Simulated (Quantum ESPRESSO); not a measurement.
## How field gradients follow strain in Ba2H3I (P-3m1)

```
CELL_PARAMETERS angstrom
      4.53640     0.00000     0.00000
     -2.26820     3.92864     0.00000
      0.00000     0.00000     8.11955
ATOMIC_POSITIONS crystal
  Ba 0.66667 0.33333 0.68422
  Ba 0.33333 0.66667 0.31578
  H  0.66667 0.33333 0.35794
  H  0.33333 0.66667 0.64206
  H  0.00000 0.00000 0.50000
  I  0.00000 0.00000 0.00000
```
The cell was made here from a computed Materials Project entry: atoms relaxed in the unchanged cell (PBE without dispersion, pw.x of a modified build of Quantum ESPRESSO, symmetry kept). The parent is Ba2H3I in P-3m1; whether this form has been observed was not checked. Stability against distortions was not tested.

The last row's change in full: strained by +2 % along the unique axis and by -1 % across it, atoms relaxed (PBE, pw.x of Quantum ESPRESSO); the other rows go along the same path.

Method: field gradients by PBE PAW (JTH datasets; density from pw.x of Quantum ESPRESSO, gradients reconstructed from it by a script), 30 Ha, k-mesh 6×6×3 through Γ. Values are those of the named site's first atom. Cores are frozen. Against all-electron runs on small test molecules, this scheme's |Vzz| missed by −3 to +1 % on H. Ba, I had no test against all-electron runs. Spin–orbit coupling is left out, a limit on Ba, I.

```json
[
 {"axial strain (%)": "-2", "Vzz Ba (a.u.)": "0.514", "Vzz I (a.u.)": "0.503"},
 {"axial strain (%)": "0", "Vzz Ba (a.u.)": "0.563", "Vzz I (a.u.)": "0.722"},
 {"axial strain (%)": "+2", "Vzz Ba (a.u.)": "0.605", "Vzz I (a.u.)": "0.943"}
]
```
